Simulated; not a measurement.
A run. Input:

Input:
```yaml
crystal:
  lattice:
    - [5.0030937145, 0.0, 0.0]
    - [0.0, 3.2321409423, 0.0]
    - [0.0, 0.0, 5.4696202825]
  atoms:
    - { symbol: Co, position: [0.501698045, 0.25, 0.6955621674] }
    - { symbol: Co, position: [0.498301955, 0.75, 0.3044378326] }
    - { symbol: Co, position: [0.998301955, 0.75, 0.1955621674] }
    - { symbol: Co, position: [0.001698045, 0.25, 0.8044378326] }
    - { symbol: P, position: [0.6901233771, 0.25, 0.0826101675] }
    - { symbol: P, position: [0.3098766229, 0.75, 0.9173898325] }
    - { symbol: P, position: [0.8098766229, 0.75, 0.5826101675] }
    - { symbol: P, position: [0.1901233771, 0.25, 0.4173898325] }
kpoints:
  mp_grid: { grid: [8, 13, 8] }
basis: { xc_grid: 2 }
hamiltonian:
  xc: pbesol
  pseudopotentials: { kind: paw }
scf:
  occupations: { method: gaussian, width: 0.05 }
relax:
  f_tol: 0.002
  max_steps: 60
  cell: { stress_tol: 0.03 }
output: { eigenvalues: true }
```

Output (shortened):

```
Pseudopotential: Co, paw, valence charge 17
Pseudopotential: P, paw, valence charge 5
Functional definition: PBEsol
Crystal: 8 atoms, lattice volume = 88.448 Å³
Basis set: ecut = 420 eV, 1745 PW (Γ), exchange–correlation on 72×48×80 points (8 copies of the dense FFT grid, shifted against one another)
Bands: 53, of which v1, the nominal top of the filled ones, is band 44 counted from 1 (43 counted from 0)
Symmetry: 8 space group operations
Space group: Pnma (ITA 62), of the structure as read, at distance tolerance 4.5e-5 Å
k-points: 175 of 832
SCF iter   1: F=—  HF=-23337.907228 eV  |F-HF|=—  |Δ(HF+E_count)|=         —  Δρ=1.28e-2  dr2=5.08e-2  ethr=1.77e-3  ⟨swp⟩=7.5  Hψ=37142  notcnv=0  defer=37
preconditioner: auto → Kerker (q_TF=auto, 2.726 Å⁻¹)
SCF iter   2: F=—  HF=-23337.889931 eV  |F-HF|=—  |Δ(HF+E_count)|=   1.73e-2  Δρ=4.93e-3  dr2=1.16e-2  ethr=5.78e-5  ⟨swp⟩=2.4  Hψ=15222  notcnv=0  defer=272
SCF iter   3: F=—  HF=-23337.886542 eV  |F-HF|=—  |Δ(HF+E_count)|=   3.39e-3  Δρ=1.16e-3  dr2=1.29e-3  ethr=1.31e-5  ⟨swp⟩=2.4  Hψ=15100  notcnv=0  defer=272
SCF iter   4: F=—  HF=-23337.886134 eV  |F-HF|=—  |Δ(HF+E_count)|=   4.08e-4  Δρ=2.45e-4  dr2=4.27e-5  ethr=1.47e-6  ⟨swp⟩=2.0  Hψ=13145  notcnv=0  defer=272
SCF iter   5: F=—  HF=-23337.886105 eV  |F-HF|=—  |Δ(HF+E_count)|=   2.92e-5  Δρ=2.35e-4  dr2=2.63e-5  ethr=4.85e-8  ⟨swp⟩=2.0  Hψ=15881  notcnv=0  defer=272
SCF iter   6: F=—  HF=-23337.886101 eV  |F-HF|=—  |Δ(HF+E_count)|=   4.36e-6  Δρ=4.50e-5  dr2=1.09e-6  ethr=2.99e-8  ⟨swp⟩=2.0  Hψ=11135  notcnv=0  defer=272
SCF iter   7: F=—  HF=-23337.886101 eV  |F-HF|=—  |Δ(HF+E_count)|=   8.15e-8  Δρ=2.31e-5  dr2=3.50e-7  ethr=1.24e-9  ⟨swp⟩=2.5  Hψ=16640  notcnv=0  defer=272
SCF iter   8: F=-23337.886101 eV  HF=-23337.886101 eV  |F-HF|=2.54e-8  |Δ(HF+E_count)|=   2.64e-8  Δρ=5.28e-6  dr2=2.00e-8  ethr=1.14e-10  ⟨swp⟩=8.3  Hψ=39218  notcnv=0
SCF 1 converged in 8 iterations: F = -23337.886101 eV  dr2 = 2.00e-8
relax step   1: F+E_penalty+E_count = -23337.88610063 eV  Δ(F+E_penalty+E_count) = +0.000e0 eV  max|allowed force component| = 1.466e-2 eV/Å  Δτ_max = 0.0000 Å  P = -0.029 GPa  Ω = 88.448 Å³  (8 SCF iters, dr2 threshold 1.00e-7 eV, accepted)
Crystal: 8 atoms, lattice volume = 88.436 Å³
iter 1 solved again at ethr=1.41e-8 eV; its pass at ethr=3.10e-3 eV (dr2=1.24e-5 eV) is discarded
SCF iter   1: F=—  HF=-23337.886154 eV  |F-HF|=—  |Δ(HF+E_count)|=         —  Δρ=1.16e-4  dr2=1.12e-5  ethr=1.41e-8  ⟨swp⟩=2.0  Hψ=38051  notcnv=0
preconditioner: auto → Kerker (q_TF=auto, 2.726 Å⁻¹)
SCF iter   2: F=—  HF=-23337.886135 eV  |F-HF|=—  |Δ(HF+E_count)|=   1.83e-5  Δρ=6.49e-5  dr2=4.58e-6  ethr=1.27e-8  ⟨swp⟩=1.0  Hψ=9275  notcnv=0
SCF iter   3: F=—  HF=-23337.886134 eV  |F-HF|=—  |Δ(HF+E_count)|=   1.51e-6  Δρ=9.53e-6  dr2=1.08e-7  ethr=5.20e-9  ⟨swp⟩=2.0  Hψ=13248  notcnv=0
iter 4 did not close the SCF: its close was put off for the readings that it lacked (scf_convergence_deferred on its scf_iter line)
SCF iter   4: F=-23337.886134 eV  HF=-23337.886134 eV  |F-HF|=4.49e-9  |Δ(HF+E_count)|=   2.99e-8  Δρ=3.91e-6  dr2=8.85e-9  ethr=1.23e-10  ⟨swp⟩=2.0  Hψ=13808  notcnv=0
iter 5 did not close the SCF: its close was put off for the readings that it lacked (scf_convergence_deferred on its scf_iter line)
SCF iter   5: F=-23337.886134 eV  HF=-23337.886134 eV  |F-HF|=1.76e-9  |Δ(HF+E_count)|=   1.31e-9  Δρ=1.71e-6  dr2=1.66e-9  ethr=1.01e-11  ⟨swp⟩=2.0  Hψ=13580  notcnv=0
SCF iter   6: F=-23337.886134 eV  HF=-23337.886134 eV  |F-HF|=4.37e-11  |Δ(HF+E_count)|=  2.44e-10  Δρ=5.08e-7  dr2=1.23e-10  ethr=1.89e-12  ⟨swp⟩=2.0  Hψ=27027  notcnv=0
SCF 2 converged in 6 iterations: F = -23337.886134 eV  dr2 = 1.23e-10
relax step   2: F+E_penalty+E_count = -23337.88613396 eV  Δ(F+E_penalty+E_count) = -3.333e-5 eV  max|allowed force component| = 7.237e-3 eV/Å  Δτ_max = 0.0005 Å  P = -0.009 GPa  Ω = 88.436 Å³  energy of the carried Pulay correction = +8.576e-6 eV  (6 SCF …
Crystal: 8 atoms, lattice volume = 88.431 Å³
iter 1 solved again at ethr=1.17e-8 eV; its pass at ethr=3.10e-3 eV (dr2=1.03e-5 eV) is discarded
SCF iter   1: F=—  HF=-23337.886167 eV  |F-HF|=—  |Δ(HF+E_count)|=         —  Δρ=9.33e-5  dr2=9.58e-6  ethr=1.17e-8  ⟨swp⟩=2.0  Hψ=33095  notcnv=0
preconditioner: auto → Kerker (q_TF=auto, 2.726 Å⁻¹)
SCF iter   2: F=—  HF=-23337.886148 eV  |F-HF|=—  |Δ(HF+E_count)|=   1.91e-5  Δρ=5.44e-5  dr2=4.13e-6  ethr=1.09e-8  ⟨swp⟩=1.0  Hψ=9275  notcnv=0
SCF iter   3: F=—  HF=-23337.886147 eV  |F-HF|=—  |Δ(HF+E_count)|=   1.05e-6  Δρ=7.64e-6  dr2=4.86e-8  ethr=4.69e-9  ⟨swp⟩=2.0  Hψ=13617  notcnv=0
SCF iter   4: F=—  HF=-23337.886147 eV  |F-HF|=—  |Δ(HF+E_count)|=   2.60e-9  Δρ=3.13e-6  dr2=6.32e-9  ethr=5.53e-11  ⟨swp⟩=2.0  Hψ=13708  notcnv=0
iter 5 did not close the SCF: its close was put off for the readings that it lacked (scf_convergence_deferred on its scf_iter line)
SCF iter   5: F=-23337.886147 eV  HF=-23337.886147 eV  |F-HF|=1.02e-9  |Δ(HF+E_count)|=   1.22e-9  Δρ=1.36e-6  dr2=1.10e-9  ethr=7.19e-12  ⟨swp⟩=2.0  Hψ=13105  notcnv=0
SCF iter   6: F=-23337.886147 eV  HF=-23337.886147 eV  |F-HF|=1.82e-11  |Δ(HF+E_count)|=  1.71e-10  Δρ=2.97e-7  dr2=4.68e-11  ethr=1.25e-12  ⟨swp⟩=2.1  Hψ=28699  notcnv=0
SCF 3 converged in 6 iterations: F = -23337.886147 eV  dr2 = 4.68e-11
relax step   3: F+E_penalty+E_count = -23337.88614664 eV  Δ(F+E_penalty+E_count) = -1.268e-5 eV  max|allowed force component| = 1.197e-3 eV/Å  Δτ_max = 0.0005 Å  P = +0.004 GPa  Ω = 88.431 Å³  energy of the carried Pulay correction = +1.232e-5 eV  (6 SCF …
Crystal: 8 atoms, lattice volume = 88.431 Å³
iter 1 solved again at ethr=5.06e-7 eV; its pass at ethr=3.10e-3 eV (dr2=4.45e-4 eV) is discarded
SCF iter   1: F=—  HF=-23337.886144 eV  |F-HF|=—  |Δ(HF+E_count)|=         —  Δρ=2.36e-6  dr2=1.30e-9  ethr=5.06e-7  ⟨swp⟩=3.0  Hψ=60859  notcnv=0
preconditioner: auto → Kerker (q_TF=auto, 2.726 Å⁻¹)
SCF iter   2: F=—  HF=-23337.886128 eV  |F-HF|=—  |Δ(HF+E_count)|=   1.57e-5  Δρ=8.89e-7  dr2=1.60e-10  ethr=1.47e-12  ⟨swp⟩=3.9  Hψ=26881  notcnv=0
SCF iter   3: F=—  HF=-23337.886128 eV  |F-HF|=—  |Δ(HF+E_count)|=  7.28e-11  Δρ=5.35e-7  dr2=1.41e-10  ethr=1.00e-12  ⟨swp⟩=1.0  Hψ=9275  notcnv=0
iter 4 did not close the SCF: its close was put off for the readings that it lacked (scf_convergence_deferred on its scf_iter line)
SCF iter   4: F=-23337.886128 eV  HF=-23337.886128 eV  |F-HF|=7.28e-12  |Δ(HF+E_count)|=  2.18e-11  Δρ=7.01e-8  dr2=3.94e-12  ethr=1.00e-12  ⟨swp⟩=1.0  Hψ=9275  notcnv=0
iter 5 did not close the SCF: its close was put off for the readings that it lacked (scf_convergence_deferred on its scf_iter line)
SCF iter   5: F=-23337.886128 eV  HF=-23337.886128 eV  |F-HF|=7.28e-12  |Δ(HF+E_count)|=  3.64e-12  Δρ=2.63e-8  dr2=6.09e-13  ethr=1.00e-12  ⟨swp⟩=1.0  Hψ=9275  notcnv=0
iter 6 did not close the SCF: its close was put off for the readings that it lacked (scf_convergence_deferred on its scf_iter line)
SCF iter   6: F=-23337.886128 eV  HF=-23337.886128 eV  |F-HF|=3.64e-12  |Δ(HF+E_count)|=  1.09e-11  Δρ=2.50e-8  dr2=3.53e-13  ethr=1.00e-12  ⟨swp⟩=1.0  Hψ=9275  notcnv=0
iter 7 did not close the SCF: its close was put off for the readings that it lacked (scf_convergence_deferred on its scf_iter line)
SCF iter   7: F=-23337.886128 eV  HF=-23337.886128 eV  |F-HF|=0.00e0  |Δ(HF+E_count)|=  3.64e-12  Δρ=4.68e-9  dr2=1.51e-14  ethr=1.00e-12  ⟨swp⟩=1.0  Hψ=9275  notcnv=0
SCF iter   8: F=-23337.886128 eV  HF=-23337.886128 eV  |F-HF|=3.64e-12  |Δ(HF+E_count)|=  3.64e-12  Δρ=2.23e-9  dr2=2.52e-15  ethr=1.00e-12  ⟨swp⟩=2.0  Hψ=26908  notcnv=0
SCF 4 converged in 8 iterations: F = -23337.886128 eV  dr2 = 2.52e-15
relax step   4: F+E_penalty+E_count = -23337.88612836 eV  Δ(F+E_penalty+E_count) = +1.827e-5 eV  max|allowed force component| = 1.195e-3 eV/Å  Δτ_max = 0.0000 Å  P = +0.004 GPa  Ω = 88.431 Å³  stress off target by 8.01e-3 GPa  SCF on the basis re-selected at …
basis re-selected at this cell: Δ(F+E_penalty+E_count) = +1.827e-5 eV, ΔP =  0.000 GPa vs the last step
the relaxation is at rest under the 8 symmetry operations that the run kept from its start: a minimum is not shown …
SCF converged after 8 iterations
Stability not checked: this state was not tested for a lower state beside it, because too few of the mixer's solves of this state at the end of the SCF gave a …
Free energy (F): -23337.886128 eV
Harris-Foulkes:  -23337.886128 eV  (|F-HF|=3.64e-12)
Internal energy: -23337.881051 eV  (E = F + TS)
E sigma→0 (E₀):  -23337.883590 eV
Entropy (-TS):   -0.005077 eV (-0.635 meV/atom)
Fermi energy:    17.148404 eV
--- Per-component energies (eV) ---
  E_band       = -929.703577
  E_kinetic    = 2132.617981
  E_local      = -14160.817324  (includes V_loc(G=0)·N_el)
  E_nonlocal   = 1961.934724
  E_hartree    = 6104.536891
  E_xc         = -889.529365
  E_vxc        = -1080.269565  (∫ρ·V_xc dr)
  E_paw        = -8153.569872  (= ΣΔE_a)
  E_vpaw       = -1992.243404  (= ΣTr[D̂ρ^β])
  E_aug_tail   = 0.000225  (compensation charges beyond the density's cutoff)
  E_ewald      = -10333.992372
  E_core_change = 0.938061  (= ΣΔE_core)
  E_smearing   = -0.005077  (= −TS)
  E_closure    = 0.000000  (closes the sum)
  Σ components = -23337.886128   (vs F -23337.886128, Δ=0.00e0)
  [band-id]    e_kinetic+e_local+e_nonlocal+2·e_hartree+e_vxc+e_vpaw+e_augmentation_tail = -929.703580   (vs E_band -929.703577, Δ=-3.00e-6)
--- Forces (eV/Å), atoms counted from 1 ---
  atom   1  Co    -0.00087025     0.00000000    -0.00048397
  atom   2  Co     0.00087025     0.00000000     0.00048397
  atom   3  Co     0.00087025     0.00000000    -0.00048397
  atom   4  Co    -0.00087025     0.00000000     0.00048397
  atom   5  P      0.00119507     0.00000000     0.00072294
  atom   6  P     -0.00119507     0.00000000    -0.00072294
  atom   7  P     -0.00119507     0.00000000     0.00072294
  atom   8  P      0.00119507     0.00000000    -0.00072294
  max |Σ_I F_I| component: 1.73e-17 eV/Å
--- Stress (GPa, compression-positive) ---
       -0.001060       0.000000       0.000000
        0.000000       0.004153       0.000000
        0.000000       0.000000       0.008014
  P = ⅓ Tr σ = 0.0037 GPa (0.037 kbar)
--- Band table (eV; the first three rows and the last of 175) ---
  k-point 0: bands = ["-78.0162", "-78.0091", "-78.0035", "-77.9962", "-41.5921", "-41.5750", "-41.5624", "-41.5171", "-41.5056", "-41.4787", "-41.4154", "-41.4035", "-41.4019", "-41.4016", "-41.3891", "-41.3755", "1.3417", "4.4012", "5.8344", "6.0511", …
  k-point 1: bands = ["-78.0161", "-78.0096", "-78.0029", "-77.9964", "-41.5917", "-41.5766", "-41.5601", "-41.5206", "-41.5026", "-41.4793", "-41.4150", "-41.4035", "-41.4026", "-41.4019", "-41.3881", "-41.3759", "1.4116", "4.1270", "6.0025", "6.0764", …
  k-point 2: bands = ["-78.0155", "-78.0109", "-78.0016", "-77.9969", "-41.5904", "-41.5797", "-41.5550", "-41.5271", "-41.4974", "-41.4811", "-41.4139", "-41.4048", "-41.4033", "-41.4022", "-41.3860", "-41.3769", "1.6191", "3.5662", "6.1476", "6.2516", …
  k-point 174: bands = ["-78.0063", "-78.0063", "-78.0054", "-78.0054", "-41.5593", "-41.5593", "-41.5553", "-41.5553", "-41.4555", "-41.4555", "-41.4550", "-41.4550", "-41.4017", "-41.4017", "-41.3991", "-41.3991", "5.1107", "5.1107", "5.5141", "5.5141", …
--- Relaxed structure (3 steps of the walk, 3 accepted, 1 SCFs on fresh bases) ---
  F+E_penalty+E_count = -23337.88612836 eV   max|allowed force component| = 1.195e-3 eV/Å   (the final SCF, on the basis selected at the relaxed cell)
  cell:  # Å, volume = 88.4306 Å³
    - [5.003213786212489, 0.0, 0.0]
    - [0.0, 3.2322941557253877, 0.0]
    - [0.0, 0.0, 5.4681794328535265]
  atoms:
    - { symbol: Co, position: [0.5016550738370413, 0.25, 0.6953998881082318] }
    - { symbol: Co, position: [0.49834492616295883, 0.75, 0.3046001118917681] }
    - { symbol: Co, position: [0.998344926162959, 0.75, 0.1953998881082319] }
    - { symbol: Co, position: [0.0016550738370412687, 0.25, 0.8046001118917682] }
    - { symbol: P, position: [0.6901087697117134, 0.25, 0.08269034178359928] }
    - { symbol: P, position: [0.30989123028828686, 0.75, 0.9173096582164008] }
    - { symbol: P, position: [0.8098912302882869, 0.75, 0.5826903417835994] }
    - { symbol: P, position: [0.1901087697117132, 0.25, 0.41730965821640076] }
```

Cost: around 3 core-minutes (rough) on shared cores.

The first step of the workflow began from a Materials Project structure, measured or hypothetical; the Crystallography Open Database files this formula in space group No. 62, but the cells were not matched. Whether it is the stable phase at ambient conditions was not checked. The PBEsol relaxation kept the symmetry of its start; its stability against distortions is not shown here. No spin polarisation was allowed.

Potentials: the later of the program's two PAW sets.

The program is a plane-wave DFT code.
